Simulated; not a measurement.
A starting guess for RuC:

```
CELL_PARAMETERS angstrom
      2.67392     0.00000     0.00000
      0.00000     2.67392     0.00000
      0.00000     0.00000     2.67392
ATOMIC_POSITIONS crystal
  Ru 0.00000 0.00000 0.00000
  C  0.50000 0.50000 0.50000
```

What pressure does DFT-PBE with PAW potentials find here?

-5.2 GPa.

Cell and atoms are relaxed under the start's symmetry. What changes?

The volume shrinks by 1.6 % and the energy changes by -2 meV/atom; space group Pm-3m. Structure at the end of this first relaxation, on a coarse k-mesh:
```
CELL_PARAMETERS angstrom
      2.65985     0.00000     0.00000
      0.00000     2.65985     0.00000
      0.00000     0.00000     2.65985
ATOMIC_POSITIONS crystal
  Ru 0.00000 0.00000 0.00000
  C  0.50000 0.50000 0.50000
```

The cell is a constructed one: a structure type filled with these elements; neither database checked (COD, Materials Project) lists it. Whether it is the stable phase at ambient conditions was not checked. The cell was relaxed with PBE under the symmetry of its start; its stability against distortions is not shown here. The run is not spin-polarised.

Potentials: the earlier of the program's two PAW sets.
